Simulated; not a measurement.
# LaTiO3 in the perovskite structure

Level of theory: DFT, PBE+U (U_eff = 3 eV on Ti 3d), scalar-relativistic, collinear spin; plane waves to 420 eV with PAW datasets, 6×6×6 k-mesh, Gaussian smearing of 0.05 eV; PAW files: the program's generated set soft_2.

```
CELL_PARAMETERS angstrom
3.99437 0.00000 0.00000
0.00000 3.99437 0.00000
0.00000 0.00000 3.99437
ATOMIC_POSITIONS crystal
La 0.00000 0.00000 0.00000
Ti 0.50000 0.50000 0.50000
O 0.00000 0.50000 0.50000
O 0.50000 0.50000 0.00000
O 0.50000 0.00000 0.50000
```

The start was a prototype's sites filled with these elements; the Crystallography Open Database holds the compound in this structure. The ideal cubic cell shuts out tilts of the octahedra, which such structures often take.

Magnetic state: ferromagnetic, site spin moments La 0.10; Ti 0.60 μB.

The cell has space group Pm-3m (read at 0.01 Å). In it the stress is -0.14, -0.14, -0.14, -2.30, -2.29, -2.30 GPa, so the shape isn't fully relaxed, and the largest force component 0.000 eV/Å. Each change below starts from this cell, without further relaxation. Stress is in GPa, positive in compression, in the order xx, yy, zz, yz, xz, xy; energies are counted from the cell above and are free energies with the smearing's entropy, which match forces and stress in a metal.

Task: One atom was moved along a Cartesian axis, and these forces appeared. Which atom, and about how far?
```tsv
atom	Fx (eV/Å)	Fy	Fz
La1	-0.085	0.008	0.006
Ti2	0.064	0.011	-0.044
O3	0.162	0.011	0.003
O4	-0.099	-0.016	0.024
O5	-0.042	-0.014	0.011
```

Result: Atom 4 (O) is moved by 0.05 Å along x; the energy changes by 2.5 meV per cell.

Task: What stress follows from an engineering strain of 3 % in zz, atoms carried along?

Result: -3.57, -3.57, -4.80, 0.00, 0.00, -3.59 GPa; the energy changes by 17.0 meV per cell. Spin moments: La 0.08; Ti 0.62 μB.
The stress implies an energy change of 29.5 meV, which the run doesn't match: the electronic state changed under the strain or, in a metal, the mesh is too coarse, so no elastic constant can be read from it.

Task: All atoms and the cell are disturbed at random:
```
CELL_PARAMETERS angstrom
4.02355 0.00639 -0.04402
0.00639 4.03820 0.00321
-0.04402 0.00321 4.03036
ATOMIC_POSITIONS crystal
La 0.02496 0.01453 0.00258
Ti 0.48124 0.49683 0.49538
O 0.00405 0.51079 0.50549
O 0.50128 0.51209 0.00531
O 0.48847 0.96576 0.49124
```
Give the energy change, the stress and the forces.

Result: 266.3 meV per cell; stress -3.46, 0.62, -2.48, -1.32, -1.54, -1.39 GPa. Spin moments: La 0.09; Ti 0.56 μB.
```tsv
atom	Fx (eV/Å)	Fy	Fz
La1	0.007	-0.299	0.112
Ti2	1.163	-1.076	0.205
O3	-0.920	-0.638	0.155
O4	-0.096	-0.610	-0.513
O5	-0.154	2.622	0.041
```

Open d and f shells can converge to several self-consistent states; this is the one that the run reached. Scalar-relativistic only: spin–orbit splittings of the heavy atoms' levels are missing. The order of the orbitals lowers the symmetry, along an axis that is one of several equivalent ones. Site moments are of spin, integrated over atomic spheres. Only parallel moments were tried, so the real magnetic order may be another. The relaxed cell is 6 % larger in volume than the cell of this structure in the Crystallography Open Database (12.05 Å³/atom, 1954).

Timing: 4 timed runs behind this (inputs of 5 atoms) took 40 to 62 s of wall time each, on 4 threads of AMD EPYC (Zen 3). Launch command: `dft run input.yaml --threads 4 --pin off --max-ram 8192MiB --backend cpu --events-out ev --progress --plain --runs-dir out`. The hosts were shared, and the program was a development build.
